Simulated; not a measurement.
YPt3: relaxation

Run with:

```bash
dft run input.yaml --threads 2 --pin off --max-ram 3584MiB --backend cpu --events-out ev --progress --plain --runs-dir out
```

The input file (plane waves):

```yaml
crystal:
  lattice:
    - [3.07055884, 4.93756052, 0.00059838]
    - [3.11757592, -4.96804503, -0.11665965]
    - [0.079697, -0.05220741, -4.19012624]
  atoms:
    - { symbol: Pt, position: [0.831721, 0.183952, 0.772351] }
    - { symbol: Pt, position: [0.150635, 0.805176, 0.292619] }
    - { symbol: "Y", position: [0.333676, 0.610583, 0.766998] }
    - { symbol: "Y", position: [0.6258, 0.358262, 0.227412] }
    - { symbol: Pt, position: [0.295053, 0.134419, 0.769117] }
    - { symbol: Pt, position: [0.68022, 0.8753, 0.226533] }
    - { symbol: Pt, position: [0.129183, 0.313945, 0.247854] }
    - { symbol: Pt, position: [0.878472, 0.693017, 0.745069] }
kpoints:
  mp_grid: { grid: [4, 4, 4], shift: [0.5, 0.0, 0.0] }
magnetization:
  spin_polarized: false
scf:
  occupations: { method: cold, width: 0.0352 }
  lower_state_search: "off"
hamiltonian:
  pseudopotentials: { kind: paw }
  xc: r2scan
basis:
  ecutwfc: 500
  fft_grid_basis: typed
relax:
  max_steps: 60
  cell: { p_target: 0.0 }
  f_tol: 0.03
output:
  forces: true
  stress: true
  eigenvalues: true
  populations: true
  elf: true
  write_potential: true
  volumetric_format: npy
  dos:
    e_range: [-12, 8]
    de: 0.05
    projected: { site_lists: { Pt: [Pt], "Y": ["Y"] } }
  bader: false
checkpoint:
  read: saved_state
```

Origin of the cell: a known structure type with other elements, at an estimated volume, so it need not be a known compound.

The saved state is a converged single point of the same cell.

Steps («new basis» is an SCF on plane waves selected anew at the same cell):

| step | ΔF (meV/atom) | max force component (eV/Å) | P (GPa) | volume (Å³) | SCF iterations | step was |
| --- | --- | --- | --- | --- | --- | --- |
| 1 | 0.0 | 4.383 | 30.81 | 128.35 | 7 | accepted |
| 2 | -334.7 | 0.757 | 2.25 | 140.75 | 10 | accepted |
| 3 | -411.0 | 0.360 | 1.83 | 139.14 | 9 | accepted |
| 4 | -434.0 | 0.154 | -0.22 | 139.85 | 9 | accepted |
| 5 | -435.8 | 0.079 | 0.38 | 138.97 | 7 | accepted |
| 6 | -436.5 | 0.034 | -0.24 | 139.47 | 7 | accepted |
| 7 | -436.7 | 0.047 | 0.13 | 139.14 | 7 | accepted |
| 8 | -436.7 | 0.050 | 0.08 | 139.14 | 7 | accepted |
| 9 | -436.9 | 0.011 | -0.01 | 139.22 | 7 | accepted |
| 10 | -437.9 | 0.011 | 0.00 | 139.22 | 9 | new basis |
| 11 | -437.9 | 0.002 | -0.02 | 139.23 | 7 | accepted |
| 12 | -437.9 | 0.002 | -0.02 | 139.23 | 5 | new basis |

Step 1, with forces in eV/Å:

```xyz
8
Lattice="3.071 4.938 0.001 3.118 -4.968 -0.117 0.080 -0.052 -4.190" Properties=species:S:1:pos:R:3:forces:R:3 pbc="T T T" step=1
Pt    3.189    3.152   -3.257   -0.540   -1.086    3.480
Pt    2.996   -3.272   -1.320    2.710    1.062    4.383
Y     2.989   -1.426   -3.285    2.785   -1.275    1.086
Y     3.057    1.298   -0.994    0.393    1.171   -2.006
Pt    1.386    0.749   -3.238   -0.713    0.917    0.758
Pt    4.836   -1.002   -1.051   -1.174    1.293   -2.687
Pt    1.395   -0.935   -1.075   -1.072    0.809   -2.212
Pt    4.917    0.856   -3.202   -2.390   -2.892   -2.801
```

Step 2, with forces in eV/Å:

```xyz
8
Lattice="3.163 5.037 0.009 3.195 -5.057 -0.096 0.059 -0.046 -4.387" Properties=species:S:1:pos:R:3:forces:R:3 pbc="T T T" step=2
Pt    3.228    3.203   -3.324   -0.326    0.130    0.381
Pt    3.128   -3.321   -1.265    0.420   -0.238    0.757
Y     3.138   -1.493   -3.399    0.585   -0.656    0.262
Y     3.147    1.385   -1.098    0.081    0.543   -0.590
Pt    1.383    0.794   -3.362   -0.128   -0.035    0.274
Pt    4.944   -0.969   -1.143    0.047    0.529   -0.640
Pt    1.391   -0.921   -1.152   -0.477    0.477   -0.215
Pt    4.994    0.803   -3.364   -0.203   -0.750   -0.229
```

Step 3, with forces in eV/Å:

```xyz
8
Lattice="3.074 5.009 -0.010 3.045 -4.993 -0.064 0.043 -0.021 -4.547" Properties=species:S:1:pos:R:3:forces:R:3 pbc="T T T" step=3
Pt    3.072    3.298   -3.453   -0.047    0.232    0.035
Pt    3.006   -3.366   -1.239    0.162   -0.251    0.282
Y     3.044   -1.614   -3.490    0.041    0.068    0.039
Y     3.037    1.547   -1.184    0.026   -0.052   -0.051
Pt    1.387    0.795   -3.465    0.168   -0.168    0.095
Pt    4.693   -0.865   -1.204   -0.113    0.229   -0.179
Pt    1.352   -0.857   -1.190    0.122    0.221   -0.014
Pt    4.751    0.791   -3.472   -0.360   -0.278   -0.207
```

Step 4, with forces in eV/Å:

```xyz
8
Lattice="2.970 5.010 -0.008 2.975 -5.016 -0.008 0.000 0.003 -4.692" Properties=species:S:1:pos:R:3:forces:R:3 pbc="T T T" step=4
Pt    2.932    3.384   -3.555   -0.030   -0.119    0.001
Pt    2.939   -3.452   -1.211    0.031    0.141    0.015
Y     2.933   -1.682   -3.556   -0.035    0.008    0.004
Y     2.937    1.617   -1.210    0.042   -0.013    0.006
Pt    1.364    0.777   -3.552    0.129    0.099   -0.003
Pt    4.507   -0.841   -1.212   -0.132   -0.107   -0.007
Pt    1.362   -0.834   -1.205    0.148   -0.062   -0.004
Pt    4.509    0.769   -3.558   -0.154    0.054   -0.010
```

Step 5, with forces in eV/Å:

```xyz
8
Lattice="2.922 5.026 -0.002 2.949 -5.046 -0.006 -0.007 0.001 -4.699" Properties=species:S:1:pos:R:3:forces:R:3 pbc="T T T" step=5
Pt    2.875    3.386   -3.556    0.004    0.064    0.000
Pt    2.917   -3.468   -1.208   -0.006   -0.067   -0.004
Y     2.884   -1.715   -3.557   -0.005   -0.009    0.000
Y     2.908    1.633   -1.207    0.004    0.009    0.000
Pt    1.366    0.785   -3.555   -0.036   -0.042    0.004
Pt    4.425   -0.866   -1.209    0.037    0.042   -0.003
Pt    1.373   -0.838   -1.206   -0.077    0.039    0.003
Pt    4.418    0.757   -3.558    0.079   -0.036    0.000
```

Step 6, with forces in eV/Å:

```xyz
8
Lattice="2.919 5.040 -0.003 2.928 -5.050 -0.006 -0.007 0.001 -4.728" Properties=species:S:1:pos:R:3:forces:R:3 pbc="T T T" step=6
Pt    2.871    3.403   -3.578   -0.008   -0.033    0.002
Pt    2.896   -3.474   -1.217    0.013    0.034    0.006
Y     2.871   -1.720   -3.580   -0.001   -0.003    0.001
Y     2.896    1.649   -1.215    0.003    0.002   -0.001
Pt    1.368    0.782   -3.576   -0.006    0.005   -0.002
Pt    4.399   -0.853   -1.218    0.003   -0.002    0.000
Pt    1.362   -0.833   -1.213    0.024   -0.001   -0.002
Pt    4.405    0.763   -3.581   -0.028   -0.003   -0.003
```

Step 7, with forces in eV/Å:

```xyz
8
Lattice="2.889 5.051 -0.003 2.895 -5.058 -0.006 -0.009 0.002 -4.759" Properties=species:S:1:pos:R:3:forces:R:3 pbc="T T T" step=7
Pt    2.838    3.412   -3.601   -0.006   -0.047   -0.003
Pt    2.865   -3.480   -1.224    0.010    0.046   -0.002
Y     2.837   -1.737   -3.603    0.006    0.018   -0.002
Y     2.867    1.668   -1.222   -0.013   -0.012    0.000
Pt    1.363    0.780   -3.599    0.009   -0.012   -0.004
Pt    4.340   -0.848   -1.226   -0.007    0.007    0.005
Pt    1.358   -0.829   -1.221    0.012   -0.036    0.003
Pt    4.345    0.760   -3.605   -0.011    0.035    0.003
```

Step 8, with forces in eV/Å:

```xyz
8
Lattice="2.891 5.032 -0.003 2.907 -5.046 -0.007 -0.008 0.001 -4.762" Properties=species:S:1:pos:R:3:forces:R:3 pbc="T T T" step=8
Pt    2.844    3.383   -3.604   -0.020    0.026    0.000
Pt    2.873   -3.458   -1.226    0.021   -0.025    0.000
Y     2.853   -1.717   -3.606   -0.019   -0.032    0.001
Y     2.865    1.642   -1.223    0.019    0.033   -0.002
Pt    1.355    0.776   -3.602    0.023    0.003   -0.001
Pt    4.363   -0.851   -1.227   -0.023   -0.002    0.001
Pt    1.357   -0.841   -1.222    0.017    0.050   -0.001
Pt    4.361    0.766   -3.608   -0.018   -0.050    0.002
```

Step 12, with forces in eV/Å:

```xyz
8
Lattice="2.895 5.033 -0.003 2.909 -5.045 -0.006 -0.008 0.002 -4.760" Properties=species:S:1:pos:R:3:forces:R:3 pbc="T T T" step=12
Pt    2.844    3.390   -3.602    0.002    0.002    0.000
Pt    2.879   -3.463   -1.224   -0.002   -0.002   -0.002
Y     2.849   -1.724   -3.604    0.002    0.001    0.000
Y     2.875    1.651   -1.223   -0.001   -0.001    0.000
Pt    1.361    0.779   -3.601   -0.002   -0.001    0.000
Pt    4.362   -0.852   -1.226    0.002    0.001    0.000
Pt    1.361   -0.832   -1.221    0.000    0.002    0.000
Pt    4.362    0.759   -3.606    0.000   -0.002    0.002
```

* Free energy lowered by: 437.9 meV/atom
* Volume change: 8.47 %
* Final pressure: -0.02 GPa
* Relaxation steps listed: 12

Caveats: no moments, though an odd count or open d shells may carry them; no spin-orbit coupling, though heavy elements are present; the k mesh is coarse if the cell is a metal.

Time: 5.3 min on 2 threads of Intel(R) Xeon(R) Platinum 8488C (Sapphire Rapids), with other jobs on the host, peak memory 0.94 GiB, from a saved density.
